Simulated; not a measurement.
### Question
Li (fcc (Cu type), space group No. 225) is relaxed with PBEsol in a plane-wave PAW code. What lattice parameters of the conventional cell result?

### Answer
a = 4.322 Å.

Space group Fm-3m (fcc (Cu type)). The workflow started from a Materials Project entry (that database holds measured and hypothetical structures alike); the Crystallography Open Database files this formula in space group No. 225, but the cells were not matched. It is not the phase usual at ambient conditions (space group No. 229). Symmetry was held in the PBEsol relaxation; whether a distortion lowers the energy is not shown.

Potentials: the later of the program's two PAW sets.
